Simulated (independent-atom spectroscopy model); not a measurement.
## X-ray reflectivity of SrTiO₃ / GaN

Simulated: specular X-ray reflectivity by Parratt recursion with Névot-Croce roughness and Henke factors; no beam divergence or background; θ is the grazing angle of incidence, not 2θ. Photon energy 8047.8 eV; layers from the top.

| layer | density (g/cm³) | thickness (nm) | roughness of its top (nm) |
| --- | --- | --- | --- |
| SrTiO₃ | 5.04 | 4.96 | 0.84 |
| GaN | 6.15 | substrate | 0.83 |

```
θ (°)  log₁₀ R
  0.1    -0.01
 0.15    -0.02
  0.2    -0.03
 0.25    -0.04
  0.3    -0.07
 0.35    -0.65
  0.4    -1.38
 0.45    -1.84
  0.5    -2.16
 0.55    -2.39
  0.6    -2.55
 0.65    -2.68
  0.7    -2.79
 0.75    -2.91
  0.8    -3.03
 0.85    -3.17
  0.9    -3.31
 0.95    -3.47
    1    -3.64
 1.05    -3.83
  1.1    -4.03
 1.15    -4.23
  1.2    -4.44
 1.25    -4.65
  1.3    -4.84
 1.35    -5.01
  1.4    -5.14
 1.45    -5.25
  1.5    -5.34
 1.55    -5.44
  1.6    -5.54
 1.65    -5.65
  1.7    -5.77
 1.75    -5.91
  1.8    -6.07
 1.85    -6.24
  1.9    -6.43
 1.95    -6.64
    2    -6.85
 2.05    -7.08
  2.1    -7.31
 2.15    -7.54
  2.2    -7.75
 2.25    -7.92
  2.3    -8.07
 2.35    -8.20
  2.4    -8.33
 2.45    -8.45
  2.5    -8.59
 2.55    -8.74
  2.6    -8.90
```

The reflectivity stays below one half from 0.35° on. Away from its ends the grid shows no minima deeper than 0.02 in log₁₀ R, and log₁₀ R is -8.9 at 2.6°.
